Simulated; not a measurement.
VN (rock salt)

```yaml
crystal:
  lattice:
    - [0.00000, 2.05840, 2.05840]
    - [2.05840, 0.00000, 2.05840]
    - [2.05840, 2.05840, 0.00000]
  atoms:
    - { symbol: N, position: [0.00000, 0.00000, 0.00000] }
    - { symbol: V, position: [0.50000, 0.50000, 0.50000] }
```

In this cell atom 2 (V, nearest neighbour N at 2.058 Å; its periodic images, 2.9 Å or more away, move with it) is moved by s towards the nearest neighbour, unit vector (-1.000, 0.000, 0.000); all other atoms and the cell stay fixed.

Computed with PBE (plane waves to 420 eV, PAW, scalar-relativistic). k mesh 16×16×16 (Γ-centred), Fermi-Dirac smearing 0.05 eV. Left out: 2 of 11 points, with atoms too close for the PAW data. With partly filled bands, energies and forces of such displacements shift with the k mesh and the smearing. F∥ is the force on the atom along that direction. VN is run without spin polarisation. VN was relaxed with its symmetry unable to fall.

```json
[
 {"s (Å)": "-0.328", "F∥ (eV/Å)": "3.689"},
 {"s (Å)": "-0.246", "F∥ (eV/Å)": "2.093"},
 {"s (Å)": "-0.164", "F∥ (eV/Å)": "1.138"},
 {"s (Å)": "-0.082", "F∥ (eV/Å)": "0.462"},
 {"s (Å)": "0.000", "F∥ (eV/Å)": "0.000"},
 {"s (Å)": "0.082", "F∥ (eV/Å)": "-0.462"},
 {"s (Å)": "0.164", "F∥ (eV/Å)": "-1.138"},
 {"s (Å)": "0.246", "F∥ (eV/Å)": "-2.093"},
 {"s (Å)": "0.328", "F∥ (eV/Å)": "-3.689"}
]
```

**Question.** What is the force constant k = d²E/ds² of this move at s = 0?

**Answer.** 5.20 eV/Å². The forces along the line at the two nearest points give (0.462 − (-0.462)) / (2·0.082) = 5.63 eV/Å²; the next pair corrects for the finite step.

**Question.** With two atoms in the cell this is the zone-centre optical mode. What wavenumber follows?

**Answer.** 359 cm⁻¹. Reduced mass μ = 10.99 u; ν̃ = 521.5·√(k/μ) with k = 5.20 eV/Å².

(A displaced cell: forces are minus the slopes of the energy, force constants its curvatures, and phonons follow from these.)
